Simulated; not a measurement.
A relaxation computed with an electronic-structure code, from input to last step.

```yaml
crystal:
  lattice:
    - [0.0, 0.0, -4.4174194794]
    - [5.5276450714, 0.0, 0.0]
    - [-2.7638225357, -4.7870810549, 0.0]
  atoms:
    - { symbol: Re, position: [0.75, 0.8333333333, 0.1666666667] }
    - { symbol: Re, position: [0.75, 0.3333333333, 0.1666666667] }
    - { symbol: Re, position: [0.75, 0.8333333333, 0.6666666667] }
    - { symbol: Os, position: [0.75, 0.3333333333, 0.6666666667] }
    - { symbol: Re, position: [0.25, 0.1666666667, 0.3333333333] }
    - { symbol: Os, position: [0.25, 0.6666666667, 0.3333333333] }
    - { symbol: Os, position: [0.25, 0.1666666667, 0.8333333333] }
    - { symbol: Os, position: [0.25, 0.6666666667, 0.8333333333] }
basis:
  ecutwfc: 420
kpoints:
  mp_grid: { grid: [8, 6, 6] }
hamiltonian:
  xc: pbe
scf:
  occupations: { method: gaussian, width: 0.1 }
output:
  forces: true
  stress: true
  eigenvalues: true
relax:
  adjacent_minimum: "off"
  f_tol: 0.015
  max_steps: 60
  cell: { stress_tol: 0.15 }
```

```bash
dft run input.yaml --threads 1 --pin off --max-ram 2560MiB --backend cpu --events-out ev --progress --plain --runs-dir out
```

Theory: DFT PBE, scalar-relativistic, plane waves, PAW.

Of 6 frames 5 are shown, positions in Å and forces in eV/Å; the SCF threshold varies from step to step. Steps run on the plane waves of an earlier cell, with a Pulay correction in the pressure. The basis is chosen afresh for the last frame, the zero of the energies, and at times for earlier ones too; energy and pressure step there, also at an unchanged geometry. The mark taken_back stands on steps that the optimiser undid.

```xyz
8
Lattice="0.0000 0.0000 -4.4174 5.5276 0.0000 0.0000 -2.7638 -4.7871 0.0000" Properties=species:S:1:pos:R:3:forces:R:3 pbc="T T T" step=1 free_energy_over_end_meV_per_atom=2.29 pressure_GPa=-0.93
Re    4.1457   -0.7978   -3.3131    0.1973    0.2194    0.0000
Re    1.3819   -0.7978   -3.3131   -0.1973    0.2194    0.0000
Re    2.7638   -3.1914   -3.3131    0.0000   -0.2522    0.0000
Os    0.0000   -3.1914   -3.3131    0.0000   -0.0084    0.0000
Re    0.0000   -1.5957   -1.1044    0.0000    0.0201    0.0000
Os    2.7638   -1.5957   -1.1044    0.0000   -0.1883    0.0000
Os   -1.3819   -3.9892   -1.1044   -0.1783   -0.0050    0.0000
Os    1.3819   -3.9892   -1.1044    0.1783   -0.0050    0.0000
8
Lattice="0.0000 0.0000 -4.3332 5.5591 0.0000 0.0000 -2.7796 -4.8175 0.0000" Properties=species:S:1:pos:R:3:forces:R:3 pbc="T T T" step=2 free_energy_over_end_meV_per_atom=6.02 pressure_GPa=2.46 taken_back
Re    4.1845   -0.7812   -3.2499   -0.1991   -0.2470    0.0000
Re    1.3746   -0.7812   -3.2499    0.1991   -0.2470    0.0000
Re    2.7796   -3.2280   -3.2499    0.0000    0.2210    0.0000
Os    0.0000   -3.2078   -3.2499    0.0000   -0.0074    0.0000
Re    0.0000   -1.6084   -1.0833    0.0000    0.0783    0.0000
Os    2.7796   -1.6255   -1.0833    0.0000    0.1557    0.0000
Os   -1.4035   -4.0189   -1.0833    0.0298    0.0232    0.0000
Os    1.4035   -4.0189   -1.0833   -0.0298    0.0232    0.0000
8
Lattice="0.0000 0.0000 -4.3894 5.5392 0.0000 0.0000 -2.7696 -4.7996 0.0000" Properties=species:S:1:pos:R:3:forces:R:3 pbc="T T T" step=3 free_energy_over_end_meV_per_atom=0.01 pressure_GPa=-0.16
Re    4.1615   -0.7898   -3.2920    0.0101   -0.0014    0.0000
Re    1.3776   -0.7898   -3.2920   -0.0101   -0.0014    0.0000
Re    2.7696   -3.2079   -3.2920    0.0000   -0.0219    0.0000
Os    0.0000   -3.1978   -3.2920    0.0000   -0.0229    0.0000
Re    0.0000   -1.6010   -1.0973    0.0000    0.0577    0.0000
Os    2.7696   -1.6095   -1.0973    0.0000    0.0039    0.0000
Os   -1.3942   -4.0013   -1.0973   -0.0291   -0.0070    0.0000
Os    1.3942   -4.0013   -1.0973    0.0291   -0.0070    0.0000
8
Lattice="0.0000 0.0000 -4.3896 5.5392 0.0000 0.0000 -2.7696 -4.7964 0.0000" Properties=species:S:1:pos:R:3:forces:R:3 pbc="T T T" step=4 free_energy_over_end_meV_per_atom=-0.02 pressure_GPa=0.08
Re    4.1620   -0.7898   -3.2922   -0.0046   -0.0025    0.0000
Re    1.3772   -0.7898   -3.2922    0.0046   -0.0025    0.0000
Re    2.7696   -3.2084   -3.2922    0.0000    0.0239    0.0000
Os    0.0000   -3.1973   -3.2922    0.0000    0.0008    0.0000
Re    0.0000   -1.5952   -1.0974    0.0000   -0.0143    0.0000
Os    2.7696   -1.6077   -1.0974    0.0000   -0.0048    0.0000
Os   -1.3969   -3.9988   -1.0974    0.0151   -0.0003    0.0000
Os    1.3969   -3.9988   -1.0974   -0.0151   -0.0003    0.0000
8
Lattice="0.0000 0.0000 -4.3894 5.5388 0.0000 0.0000 -2.7694 -4.7981 0.0000" Properties=species:S:1:pos:R:3:forces:R:3 pbc="T T T" step=6 free_energy_over_end_meV_per_atom=0.00 pressure_GPa=-0.01
Re    4.1616   -0.7899   -3.2920    0.0007   -0.0009    0.0000
Re    1.3772   -0.7899   -3.2920   -0.0007   -0.0009    0.0000
Re    2.7694   -3.2083   -3.2920    0.0000    0.0017    0.0000
Os    0.0000   -3.1982   -3.2920    0.0000   -0.0008    0.0000
Re    0.0000   -1.5968   -1.0973    0.0000    0.0001    0.0000
Os    2.7694   -1.6087   -1.0973    0.0000    0.0001    0.0000
Os   -1.3959   -4.0004   -1.0973    0.0004    0.0003    0.0000
Os    1.3959   -4.0004   -1.0973   -0.0004    0.0003    0.0000
```

Time: 2.2 min on 1 thread of Intel(R) Xeon(R) 6975P-C (Granite Rapids), on a shared host, peak memory 0.7 GiB.

Spin–orbit coupling is left out, which can shift energies with elements as heavy as these.